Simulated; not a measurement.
# MoAs4Si2 as a free-standing sheet: computed properties

MoAs4Si2:
```yaml
crystal:
  lattice:
    - [3.61755, 0.00000, 0.00000]
    - [-1.80878, 3.13289, 0.00000]
    - [0.00000, 0.00000, 46.00000]
  atoms:
    - { symbol: As, position: [0.33333, 0.66667, 0.39211] }
    - { symbol: Si, position: [0.66667, 0.33333, 0.41633] }
    - { symbol: As, position: [0.66667, 0.33333, 0.46751] }
    - { symbol: Mo, position: [0.00000, 0.00000, 0.50000] }
    - { symbol: As, position: [0.66667, 0.33333, 0.53249] }
    - { symbol: Si, position: [0.66667, 0.33333, 0.58367] }
    - { symbol: As, position: [0.33333, 0.66667, 0.60789] }
```
Free-standing layer in the xy plane with vacuum along z and no interaction between images.

Method: DFT-PBE with PAW potentials. Lattice and atoms are relaxed at this level; other levels are named.

### Structure

| Quantity | Result |
|---|---|
| In-plane lattice | a = 3.618 Å |
| Distance between the outermost nuclei | 9.93 Å |

### Electronic structure

| Property | Result |
|---|---|
| Band gap | 0.60 eV (direct) |
| Valence-band maximum | at K |
| Conduction-band minimum | at K |
| Ionisation potential (Kohn–Sham) | 4.84 eV |
| Electron affinity (Kohn–Sham) | 4.23 eV |
| Electron effective mass, in the valley at K | 0.53 mₑ |
| Hole effective mass, in the valley at K | 0.42 mₑ |
| Electron effective mass with spin–orbit coupling, in the valley at K | 0.43 mₑ |
| Hole effective mass with spin–orbit coupling, in the valley at K | 0.34 mₑ |
| Gap with spin–orbit coupling | 0.50 eV |

Space group P-6m2 (MA2Z4 (prismatic core, outer Z over the empty site)-type). The layer was typed in or built on a layer type; whether it exists free-standing was not checked. The cell was relaxed with PBE under the symmetry of its start; its stability against distortions is not shown here. The run is not spin-polarised. Scalar-relativistic: spin–orbit coupling is off unless named, which matters more the heavier the elements.

Potentials: the earlier of the program's two PAW sets.
